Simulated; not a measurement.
Simulated powder pattern, Co Kα, λ = 1.79026 Å (kinematic, ideal powder, no thermal factors, no anomalous dispersion; the 30 strongest lines at most, above 1 %, up to 2θ = 90°):

| 2θ (°) | d (Å) | I/Imax (%) |
|---|---|---|
| 35.92 | 2.903 | 3.6 |
| 44.38 | 2.370 | 100 |
| 51.71 | 2.053 | 54 |
| 64.56 | 1.676 | 1.5 |
| 76.15 | 1.452 | 33 |

The pattern belongs to a structure relaxed with DFT-r²SCAN with PAW potentials.

Q: Pick the material that matches.
A. Ti3AlB, anti-perovskite
B. BAs, P-6m2 (B on 1a, As on 1f)
C. BAs, P6_222 (B on 3d, As on 3c)
D. Mn3GeB, anti-perovskite

A: D, Mn3GeB, anti-perovskite

Q: Give the lattice parameters.

A: a = 4.106 Å.

Space group Pm-3m (anti-perovskite). The start of the workflow was typed in or built on a structure type; neither database checked (COD, Materials Project) lists it. Its standing as an ambient phase is unchecked. Symmetry was held in the r²SCAN relaxation; whether a distortion lowers the energy is not shown. Magnetic state: ferromagnetic, chosen from 4 collinear starts compared on coarse meshes (ties went to the first, and starts can fall back to one state), not a proven ground state. Other orbital occupations within this spin state were not tried.

Potentials: the earlier of the program's two PAW sets. The files were generated under PBE; for other functionals the program regenerates the frozen cores, and for LDA and PBEsol the local potential too.
